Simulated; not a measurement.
K2Se (anti-fluorite, space group No. 225) under volume change, plane-wave PAW PBE, scaled uniformly.

```csv
V (Å³/atom),E − E(relaxed) (meV/atom),P (GPa),gap on the k-mesh (eV)
35.251,18.4,1.84,2.30
36.413,7.7,1.12,2.23
37.576,?,?,?
38.738,0.0,0.00,2.09
39.900,1.6,-0.44,2.03
41.062,6.2,-0.81,1.97
42.224,?,?,?
```

Task: Fill in the missing entries.

Result: 
- 42.224, E − E(relaxed) (meV/atom): 13.3
- 42.224, P (GPa): -1.13
- 42.224, gap on the k-mesh (eV): 1.90
- 37.576, E − E(relaxed) (meV/atom): 1.8
- 37.576, P (GPa): 0.52
- 37.576, gap on the k-mesh (eV): 2.16

Task: What does a third-order Birch–Murnaghan fit give for V₀, B₀ and B′?

Result: V₀ = 38.74 Å³/atom, B₀ = 15.9 GPa, B′ = 4.4.

Task: How does the gap respond to pressure near equilibrium?

Result: dE_g/d ln V ≈ -2.2 eV, so dE_g/dP = −(dE_g/d ln V)/B₀ ≈ 140 meV/GPa (for the gap sampled on this mesh).

Space group Fm-3m (anti-fluorite). The workflow started from an entry of the Crystallography Open Database (COD). Its standing as an ambient phase is unchecked. The PBE relaxation kept the symmetry of its start; its stability against distortions is not shown here. Spin–orbit coupling is left out wherever it is not named.

Potentials: the later of the program's two PAW sets.
